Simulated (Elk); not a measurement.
**Turning relativity up and down in Ba2HN**

```yaml
crystal:
  lattice:
    - [2.01300, 1.16221, 6.83100]
    - [-2.01300, 1.16221, 6.83100]
    - [0.00000, -2.32441, 6.83100]
  atoms:
    - { symbol: Ba, position: [0.24004, 0.24004, 0.24004] }
    - { symbol: Ba, position: [0.75996, 0.75996, 0.75996] }
    - { symbol: H, position: [0.00000, 0.00000, 0.00000] }
    - { symbol: N, position: [0.50000, 0.50000, 0.50000] }
```

The cell is entry 4030485 of the Crystallography Open Database, unrelaxed.

All numbers are PBE results (scalar-relativistic) from Elk 11.2.3 (with local patches), with a Γ-centred 8×8×8 k mesh, Fermi–Dirac smearing of 0.054 eV, R·Kmax = 7.5, lmax = 8, sphere radii Ba 3.02, H 1.51, N 1.94 bohr, no spin polarisation. Methods: all-electron APW+lo with Dirac cores.

Spin–orbit coupling is left out of the bands (the Dirac cores keep it), which matters for the heavy atoms. Elk's basis wasn't converged run by run; on seven test crystals its gaps without spin–orbit coupling lay within 0.04 eV of a second all-electron code.

The speed of light is multiplied by the factor in the first column at a fixed cell: 100 is the non-relativistic limit, and factors under 1 make relativity stronger than in nature. Core levels are depths below the Fermi level (valence top where gapped); d and s states are counted within 12 eV under the Fermi level.

```tsv
c/c0	gap (eV)	Ba 4s (eV)	Ba 4p splitting (eV)	filled s in the sphere (e)	sphere electrons − Z, Ba
1	1.09	236.6	15.38	0.09	-1.826
1.15	1.04	231.6	11.29	0.09	-1.827
2	0.93	?	3.52	0.08	-1.830
100	0.88	217.8	0.00	0.08	?
```

Question: Fill in "sphere electrons − Z, Ba" for the row "100".

Answer: -1.832.

Question: Fill in "Ba 4s (eV)" for the row "2".

Answer: 222.1.

Question: One more run gave gap (eV) = 1.17, Ba 4s (eV) = 245.1, Ba 4p splitting (eV) = 22.34, filled s in the sphere (e) = 0.10, sphere electrons − Z, Ba = -1.823. By which factor was the speed of light scaled?

Answer: 0.85. The s level of the table deepens steadily as c falls, which places it among the rows.

Question: How does the Ba 4p splitting scale with c?

Answer: From c/c0 = 1 to 2 it falls from 15.38 to 3.52 eV, a power of c^-2.13. First-order theory gives c^−2; the excess comes from higher orders in (Z/c)², which pull the p1/2 state in.

Cost: 5 timed runs behind this (inputs of 4 atoms) took 4.1 to 6.2 min of wall time each (median 4.8 min), on one thread of Arm Neoverse N1. Launch command: `OMP_NUM_THREADS=1 elk`. The hosts were shared, so the times are rough.
